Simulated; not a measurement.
Zr in space group P6/mmm (No. 191; Zr on 1a, Zr on 2d), a = 5.0427 Å, b = 5.0427 Å, c = 3.1490 Å, α = 90.00°, β = 90.00°, γ = 120.00°.

Relaxed with PBE.

Question: Which orbitals make up the states near the Fermi level in DFT-PBE with PAW potentials?

Answer: Within 0.5 eV of the Fermi level: Zr 4d 89 %, Zr 5s 6 %. Projections are on Löwdin-orthogonalised atomic valence shells; empty p or d shells of many metals are not among them.

Question: Tabulate the density of states.

Answer: States/eV per cell of 3 atoms, in 0.25 eV bins, energy from the Fermi level.

```tsv
E (eV)	total	Zr 4d	Zr 5s	Zr 4p
-5.70	0.00	0.00	0.00	0.00
-5.45	0.05	0.00	0.04	0.00
-5.20	0.15	0.00	0.14	0.00
-4.95	0.22	0.00	0.20	0.00
-4.70	0.28	0.00	0.25	0.01
-4.45	0.34	0.01	0.30	0.01
-4.20	0.41	0.02	0.36	0.01
-3.95	0.50	0.04	0.42	0.02
-3.70	0.62	0.08	0.50	0.02
-3.45	0.89	0.20	0.63	0.03
-3.20	0.82	0.23	0.54	0.03
-2.95	1.82	0.90	0.84	0.04
-2.70	3.78	2.57	1.10	0.06
-2.45	2.44	1.81	0.56	0.03
-2.20	4.13	3.27	0.75	0.06
-1.95	3.17	2.69	0.40	0.05
-1.70	4.43	3.90	0.39	0.07
-1.45	4.36	3.96	0.26	0.07
-1.20	3.54	3.28	0.15	0.05
-0.95	3.96	3.64	0.14	0.06
-0.70	5.01	4.52	0.21	0.08
-0.45	4.34	3.86	0.21	0.07
-0.20	1.90	1.67	0.12	0.02
0.05	3.39	3.00	0.23	0.04
0.30	4.20	3.77	0.28	0.04
0.55	3.66	3.27	0.22	0.03
0.80	4.07	3.56	0.28	0.04
1.05	4.51	4.00	0.21	0.03
1.30	7.51	6.76	0.25	0.06
1.55	4.82	4.35	0.16	0.04
1.80	3.52	3.23	0.14	0.02
2.05	2.49	2.32	0.09	0.01
```

This is a known high-pressure phase of the composition, computed here at zero pressure and temperature. Symmetry was held in the PBE relaxation; whether a distortion lowers the energy is not shown. The run is not spin-polarised. Axis ratios of metals converge slowly with the k-mesh, so a and c are less sure than the volume. Scalar-relativistic: spin–orbit coupling is off unless named, which matters more the heavier the elements.

Potentials: the earlier of the program's two PAW sets.
